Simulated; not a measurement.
MoSe₂:
Space group P6₃/mmc (No. 194); a = b = 3.277 Å, c = 12.735 Å, α = β = 90.00°, γ = 120.00°

```
atom  site  symmetry       x       y       z
----  ----  --------  ------  ------  ------
Se      4f       3m.  0.6667  0.3333  0.1186
Mo      2c      -6m2  0.3333  0.6667  0.2500
```

Relaxed at zero pressure with DFT-PBE+D3(BJ) with PAW potentials.

Q: The volume is lowered by 3 % and shape and atoms relax at that volume. What pressure results, and how do the axes share the change?

A: 1.7 GPa; a -0.6 %, b -0.6 %, c -1.9 %; the energy rises by 3 meV/atom.

Q: The gap sampled on the k-mesh is 0.77 eV before. And after?

A: 0.66 eV.

Q: Give the new structure.

A: 
Space group P6₃/mmc (No. 194); a = b = 3.258 Å, c = 12.495 Å, α = β = 90.00°, γ = 120.00°

| atom | site | symmetry | x | y | z |
|---|---|---|---|---|---|
| Se | 4f | 3m. | 0.6667 | 0.3333 | 0.1159 |
| Mo | 2c | -6m2 | 0.3333 | 0.6667 | 0.2500 |

The phase is kept; no other phase was compared at this pressure.

Space group P6_3/mmc. Symmetry was held in the PBE+D3(BJ) relaxation; phonons on a q-mesh, run only for the uncompressed crystal, show no instability. The run is not spin-polarised. Scalar-relativistic: spin–orbit coupling is off unless named, which matters more the heavier the elements.

Potentials: the later of the program's two PAW sets.
